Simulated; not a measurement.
Relaxed candidate structures of GaAs:

A. P4/mmm (No. 123), tP2; a = b = 3.6494 Å, c = 2.8299 Å, α = β = γ = 90.00°; Ga 1d (0.500, 0.500, 0.500); As 1a (0.000, 0.000, 0.000)

B. P6₃/mmc (No. 194), hP8; a = 4.005 Å, b = 4.005 Å, c = 13.293 Å, α = 90.00°, β = 90.00°, γ = 120.00°; Ga 4f (0.667, 0.333, 0.157); As 4e (0.000, 0.000, 0.092)

C. P-6m2 (No. 187), hP2, AFLOW prototype AB_hP2_187_d_a (B_h, as in WC); a = 3.7292 Å, b = 3.7292 Å, c = 3.2807 Å, α = 90.00°, β = 90.00°, γ = 120.00°; Ga 1a (0.000, 0.000, 0.000); As 1d (0.333, 0.667, 0.500)

D. P4₂/mmc (No. 131), tP4; a = b = 3.740 Å, c = 6.757 Å, α = β = γ = 90.00°; Ga 2c (0.000, 0.500, 0.000); As 2e (0.000, 0.000, 0.250)

Problem. Rank these by energy per atom (lowest first), as r2SCAN (plane waves to 500 eV, PAW, scalar-relativistic) gives it.

Solution. B (reference), C (+0.39 eV/atom), D (+0.50 eV/atom), A (+0.59 eV/atom)

Problem. Which candidates are metallic at this level, and what gaps do the others have?

Solution. No gap: A, C, D. B: 0.51 eV (no spin-orbit coupling).

The lowest structure calculated, F-43m, cF8, zinc blende type, is not among these; it lies 0.16 eV/atom below the lowest of them. Probably no minimum, since a slightly shaken restart fell lower: P4₂/mmc, tP4 (by 0.47 eV/atom, to P1).  1 generated cell of layers, chains or molecules, poorly bound without dispersion, is left out. Each run could gain symmetry but not lose that of its start, so entries can be saddle points. All of these are generated cells (placed on structure types, drawn at random, substituted or restacked) that were not matched to a known phase here. Energies are at zero temperature and pressure, without zero-point motion. No spin polarisation in the result.
